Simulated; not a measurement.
Input:

Input:
```yaml
crystal:
  lattice:
    - [4.2080519133, 1.5669438671, 0.0]
    - [-4.2080519133, 1.5669438671, 0.0]
    - [-3.6174662179, 0.0, 6.4666643523]
  atoms:
    - { symbol: P, position: [0.1386479132, 0.8613520868, 0.024905591] }
    - { symbol: P, position: [0.8613520868, 0.1386479132, 0.975094409] }
    - { symbol: P, position: [0.3987839607, 0.6012160393, 0.6005070546] }
    - { symbol: P, position: [0.6012160393, 0.3987839607, 0.3994929454] }
    - { symbol: W, position: [0.8423311774, 0.1576688226, 0.2938501456] }
    - { symbol: W, position: [0.1576688226, 0.8423311774, 0.7061498544] }
kpoints:
  mp_grid: { grid: [14, 14, 7] }
  band_path:
    path:
      - [[0.0, 0.0, 0.0], [0.2955120659, 0.2955120659, 0.0]]  # Γ-C
      - [[-0.2955120659, 0.7044879341, 0.0], [-0.5, 0.5, 0.0], [0.0, 0.0, 0.0], [-0.5, 0.5, 0.5], [-0.2702749549, 0.7297250451, 0.5]]  # C_2-Y_2-Γ-M_2-D
      - [[0.2702749549, 0.2702749549, 0.5], [0.0, 0.0, 0.5], [0.0, 0.0, 0.0]]  # D_2-A-Γ
      - [[0.0, 0.5, 0.5], [0.0, 0.0, 0.0], [0.0, 0.5, 0.0]]  # L_2-Γ-V_2
    npoints: 12
basis: { xc_grid: 2 }
hamiltonian:
  xc: lda
  pseudopotentials: { kind: paw }
scf:
  n_extra_bands: 12
  convergence: { dr2_threshold: 0.0000000001 }
  occupations: { method: gaussian, width: 0.05 }
checkpoint: { write: metal.run }
output:
  forces: true
  stress: true
  eigenvalues: true
  cutoff_correction: 700 eV
  dos:
    e_range: [-15.0, 12.0]
    de: 0.05
    nscf_kmesh: { grid: [21, 21, 10] }
    projected: { site_lists: { cell: [P, W] } }
```

Output (shortened):

```
Pseudopotential: P, paw, valence charge 5
Pseudopotential: W, paw, valence charge 14
Functional definition: SPW92
Crystal: 6 atoms, lattice volume = 85.280 Å³
Basis set: ecut = 420 eV, 1679 PW (Γ), exchange–correlation on 64×64×100 points (8 copies of the dense FFT grid, shifted against one another)
Bands: 36, of which v1, the nominal top of the filled ones, is band 24 counted from 1 (23 counted from 0)
Symmetry: 4 space group operations
Space group: C2/m (ITA 12), of the structure as read, at distance tolerance 4.4e-5 Å
k-points: 372 of 1372
SCF iter   1: F=—  HF=-23166.569592 eV  |F-HF|=—  |Δ(HF+E_count)|=         —  Δρ=1.15e-2  dr2=1.52e-1  ethr=1.77e-3  ⟨swp⟩=5.8  Hψ=63843  notcnv=0  defer=279
preconditioner: auto → Kerker (q_TF=auto, 2.479 Å⁻¹)
SCF iter   2: F=—  HF=-23166.548863 eV  |F-HF|=—  |Δ(HF+E_count)|=   2.07e-2  Δρ=6.78e-3  dr2=5.51e-2  ethr=3.17e-4  ⟨swp⟩=1.2  Hψ=16533  notcnv=0  defer=911
SCF iter   3: F=—  HF=-23166.538062 eV  |F-HF|=—  |Δ(HF+E_count)|=   1.08e-2  Δρ=6.59e-4  dr2=2.08e-4  ethr=1.15e-4  ⟨swp⟩=2.0  Hψ=17311  notcnv=0  defer=1218
SCF iter   4: F=—  HF=-23166.538053 eV  |F-HF|=—  |Δ(HF+E_count)|=   8.26e-6  Δρ=1.23e-4  dr2=2.46e-5  ethr=4.33e-7  ⟨swp⟩=2.8  Hψ=22081  notcnv=0  defer=1218
SCF iter   5: F=—  HF=-23166.538049 eV  |F-HF|=—  |Δ(HF+E_count)|=   4.08e-6  Δρ=2.53e-5  dr2=5.01e-7  ethr=5.12e-8  ⟨swp⟩=2.1  Hψ=14907  notcnv=0  defer=1218
SCF iter   6: F=—  HF=-23166.538049 eV  |F-HF|=—  |Δ(HF+E_count)|=   4.84e-7  Δρ=4.70e-6  dr2=2.57e-8  ethr=1.04e-9  ⟨swp⟩=2.4  Hψ=17514  notcnv=0  defer=1222
SCF iter   7: F=—  HF=-23166.538049 eV  |F-HF|=—  |Δ(HF+E_count)|=   3.86e-9  Δρ=9.47e-7  dr2=1.06e-9  ethr=5.35e-11  ⟨swp⟩=2.2  Hψ=16748  notcnv=0  defer=1222
SCF iter   8: F=-23166.538049 eV  HF=-23166.538049 eV  |F-HF|=2.91e-11  |Δ(HF+E_count)|=  1.56e-10  Δρ=2.10e-7  dr2=6.21e-11  ethr=1.00e-12  ⟨swp⟩=10.6  Hψ=65940  notcnv=0
SCF 1 converged in 8 iterations: F = -23166.538049 eV  dr2 = 6.21e-11
NSCF: frozen V_eff on 112 k-points
NSCF: frozen V_eff on 1166 k-points
SCF converged after 8 iterations
Free energy (F): -23166.538049 eV
Harris-Foulkes:  -23166.538049 eV  (|F-HF|=2.91e-11)
Internal energy: -23166.535927 eV  (E = F + TS)
E sigma→0 (E₀):  -23166.536988 eV
Entropy (-TS):   -0.002122 eV (-0.354 meV/atom)
Estimated correction to a cutoff of 700 eV: -0.005583 eV
Fermi energy:    15.984423 eV
--- Per-component energies (eV) ---
  E_band       = -181.661217
  E_kinetic    = 1205.252305
  E_local      = -2125.494314  (includes V_loc(G=0)·N_el)
  E_nonlocal   = 151.862709
  E_hartree    = 807.804610
  E_xc         = -784.315422
  E_vxc        = -733.773915  (∫ρ·V_xc dr)
  E_paw        = -18780.462502  (= ΣΔE_a)
  E_vpaw       = -295.116887  (= ΣTr[D̂ρ^β])
  E_aug_tail   = -0.000113  (compensation charges beyond the density's cutoff)
  E_ewald      = -3642.218911
  E_core_change = 1.035712  (= ΣΔE_core)
  E_smearing   = -0.002122  (= −TS)
  E_closure    = 0.000000  (closes the sum)
  Σ components = -23166.538049   (vs F -23166.538049, Δ=0.00e0)
  [band-id]    e_kinetic+e_local+e_nonlocal+2·e_hartree+e_vxc+e_vpaw+e_augmentation_tail = -181.660994   (vs E_band -181.661217, Δ=2.22e-4)
--- Forces (eV/Å), atoms counted from 1 ---
  atom   1  P     -0.00006520     0.00000000     0.00000594
  atom   2  P      0.00006520     0.00000000    -0.00000594
  atom   3  P      0.00038669     0.00000000     0.00013072
  atom   4  P     -0.00038669     0.00000000    -0.00013072
  atom   5  W      0.00012645     0.00000000     0.00036615
  atom   6  W     -0.00012645     0.00000000    -0.00036615
  max |Σ_I F_I| component: 0.0 eV/Å
--- Stress (GPa, compression-positive) ---
        0.005068       0.000000      -0.002832
        0.000000      -0.000153       0.000000
       -0.002832       0.000000       0.001238
  P = ⅓ Tr σ = 0.0021 GPa (0.021 kbar)
--- Band table (eV; the first three rows and the last of 372) ---
  k-point 0: bands = ["-58.0912", "-58.0763", "-22.6343", "-22.3823", "-22.3595", "-22.3481", "-22.3315", "-22.3277", "0.3547", "2.7305", "5.0243", "7.4313", "8.0683", "9.2172", "9.3887", "12.1667", "12.3402", "12.3571", "12.6628", "12.9223", "13.6437", …
  k-point 1: bands = ["-58.0912", "-58.0763", "-22.6318", "-22.3843", "-22.3598", "-22.3479", "-22.3312", "-22.3285", "0.4283", "2.5165", "5.1844", "7.4112", "8.1174", "9.2818", "9.4977", "11.8121", "12.1922", "12.4783", "12.5447", "13.0497", "13.6447", …
  k-point 2: bands = ["-58.0912", "-58.0764", "-22.6262", "-22.3893", "-22.3604", "-22.3471", "-22.3306", "-22.3303", "0.6415", "2.0510", "5.4651", "7.3675", "8.3246", "9.3961", "9.7517", "11.1739", "12.0490", "12.4282", "12.4860", "13.0415", "13.4862", …
  k-point 371: bands = ["-58.0911", "-58.0763", "-22.6328", "-22.3973", "-22.3608", "-22.3499", "-22.3317", "-22.3314", "2.3156", "2.6354", "3.7067", "4.5496", "8.2111", "8.7733", "12.1744", "12.3907", "12.5260", "12.5371", "12.9192", "13.4994", "13.9358", …
```

Cost: around 5 core-minutes (rough) on shared cores.

The first step of the workflow began from a Materials Project structure, measured or hypothetical; the Crystallography Open Database files this formula in space group No. 12, but the cells were not matched. Whether it is the stable phase at ambient conditions was not checked. The cell was relaxed with LDA under the symmetry of its start; its stability against distortions is not shown here. The run is not spin-polarised. Scalar-relativistic: spin–orbit coupling is off unless named, which matters more the heavier the elements.

Potentials: the later of the program's two PAW sets.

The program is a plane-wave DFT code.
